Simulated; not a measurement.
The relaxed structure here is a generated cell of ZrRu: the first start was made by placing the elements on the sites of a structure type, and the end was not matched to a known phase here, so it may be hypothetical.

A relaxed structure of ZrRu. Space group P-1 (No. 2). Calculation: PBEsol (plane waves to 420 eV, PAW, scalar-relativistic).

```xyz
8
Lattice="5.1190 0.0000 0.0000 1.2402 4.9960 0.0000 0.9185 0.1352 5.4484" Properties=species:S:1:pos:R:3 pbc="T T T"
Ru     1.8185     1.6277     3.5546
Ru     5.4593     3.5035     1.8938
Ru     4.4682     0.9949     0.4562
Ru     2.8095     4.1363     4.9922
Zr     1.9670     1.4983     0.6359
Zr     5.3108     3.6330     4.8124
Zr     4.3348     1.1491     3.0773
Zr     2.9429     3.9821     2.3711
```

Volume per atom: 17.42 Å³
Density: 9.17 g/cm³
Band gap: no gap (metallic)
Density of states at the Fermi level: about 0.76 states/eV/atom (0.05 eV Fermi–Dirac broadening, 10×9×9 k-mesh)
Shortest distances: Ru–Ru 2.55 Å; Ru–Zr 2.56 Å; Zr–Zr 3.06 Å
k-mesh: 10×9×9

Band energies at high-symmetry points (eV from the Fermi level; labels of this space group; no spin-orbit coupling), from −5 eV up to 2.6 eV:

| point | energies |
|---|---|
| Γ | -4.31 -4.26 -3.96 -3.56 -3.51 -3.26 -3.24 -2.94 -2.86 -2.65 -2.41 -2.16 -2.13 -1.87 -1.71 -1.43 -1.42 -1.30 -1.24 -1.22 -0.82 -0.37 -0.11 0.46 0.80 1.17 1.28 1.34 1.64 1.84 2.09 2.36 2.38 |
| X | -4.92 -4.75 -3.96 -3.82 -3.61 -3.50 -3.35 -3.20 -3.09 -2.96 -2.60 -2.46 -2.32 -2.30 -1.83 -1.77 -1.41 -1.37 -1.19 -1.02 -0.91 -0.64 -0.62 -0.45 0.31 0.36 0.88 0.90 1.20 1.55 1.89 2.17 2.24 |
| Y | -4.73 -4.69 -4.37 -4.36 -4.15 -3.95 -3.72 -3.28 -3.20 -2.82 -2.73 -2.51 -2.22 -2.18 -2.18 -1.92 -1.58 -1.39 -1.32 -1.05 -0.66 -0.34 0.10 0.23 0.95 1.15 1.22 1.49 1.61 1.69 1.85 2.14 2.20 2.47 |
| Z | -4.71 -4.71 -3.85 -3.77 -3.54 -3.49 -3.40 -3.14 -2.93 -2.79 -2.62 -2.31 -2.27 -2.02 -1.91 -1.84 -1.64 -1.61 -1.31 -1.10 -0.90 -0.83 -0.57 -0.09 0.27 0.54 1.12 1.36 1.36 1.59 1.83 1.91 2.20 2.42 |
| R | -3.94 -3.82 -3.78 -3.60 -3.53 -3.39 -3.29 -3.15 -3.15 -2.83 -2.75 -2.64 -2.31 -2.10 -1.92 -1.82 -1.68 -1.64 -1.41 -1.40 -1.12 -0.77 -0.51 -0.41 0.17 0.71 0.80 1.51 1.83 2.16 2.26 2.32 2.62 2.63 |
| T | -4.18 -4.17 -4.03 -3.97 -3.73 -3.58 -3.48 -3.33 -2.98 -2.76 -2.68 -2.47 -2.44 -2.42 -2.15 -1.96 -1.89 -1.28 -1.17 -0.97 -0.84 -0.82 -0.18 -0.08 0.40 1.11 1.15 1.26 1.46 1.79 1.80 2.15 2.25 2.34 |
| U | -4.11 -3.95 -3.77 -3.61 -3.43 -3.31 -3.21 -3.09 -2.94 -2.92 -2.71 -2.57 -2.50 -2.11 -1.98 -1.86 -1.53 -1.45 -1.26 -1.15 -0.75 -0.50 -0.45 -0.13 -0.08 0.12 0.51 0.89 0.95 1.14 1.66 2.19 2.50 2.63 |
| V | -4.18 -4.17 -4.02 -3.98 -3.81 -3.75 -3.62 -3.51 -3.32 -3.20 -2.70 -2.40 -2.16 -2.02 -1.89 -1.70 -1.70 -1.55 -1.34 -1.23 -1.15 -0.89 -0.52 -0.06 0.09 0.81 1.02 1.43 1.56 2.18 2.30 2.43 2.46 2.61 |

The calculation was run without spin polarisation, so magnetism was not tested.

It was reached from a disturbed copy of a P4₂/mnm (No. 136) cell, against which it lies -0.38 eV/atom.
